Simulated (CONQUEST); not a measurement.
Set-up for a self-consistent single point of LiF (Fm-3m, 8 atoms in the cell; from Materials Project mp-1138, changed as shown).

```
CELL_PARAMETERS angstrom
      4.00176     0.00000     0.00000
      0.00000     4.00176     0.00000
      0.00000     0.00000     4.00176
ATOMIC_POSITIONS crystal
  Li 0.00000 0.00000 0.00000
  Li 0.00000 0.50000 0.50000
  Li 0.50000 0.00000 0.50000
  Li 0.50000 0.50000 0.00000
  F  0.50000 0.00000 0.00000
  F  0.50000 0.50000 0.50000
  F  0.00000 0.00000 0.50000
  F  0.00000 0.50000 0.00000
```

Computed with PBE, numerical atomic orbitals double-zeta with polarisation (the shipped basis), PseudoDojo norm-conserving potentials made for PBE (CONQUEST).

CONQUEST settings:

- basis = DZP
- Diag.MPMeshX, Y, Z = 6 6 6
- potentials = PseudoDojo norm-conserving PBE
- Grid.GridCutoff = 140 Ha
- DM.SolutionMethod = diagon
- Diag.kT = 0.0001 Ha
- Diag.GammaCentred = true
- minE.SCTolerance = 1.0e-07
- SC.MaxIters = 100
- SC.LinearMixingFactor = 0.5
- AtomMove.TypeOfRun = static

### Question
Estimate, at this level of theory: gap on the k-point mesh and pressure.

### Answer
The run gave:

```
Item                        Value
-----------------------  --------
Gap on the k-point mesh   9.23 eV
Pressure                 4.52 GPa
```

The gap is read on the k-point mesh of the run and can differ from the gap over the whole zone at this level.

For comparison: a first run was changed to give this one (lattice scaled by 0.98), and from it to this one the free energy rises by 6.8 meV/atom, the pressure goes from -0.03 to 4.52 GPa and the gap on the mesh goes from 8.696 to 9.230 eV.

The program uses no crystal symmetry, so grid and mesh can part values that symmetry would make equal. The atom-centred basis is finite, which shifts total energies, pressures and gaps against plane waves. The structure comes from a collection of computed structures, made at another level of theory; the collection holds predicted forms beside known ones.

Cost on one core: roughly 2.2 core-minutes.
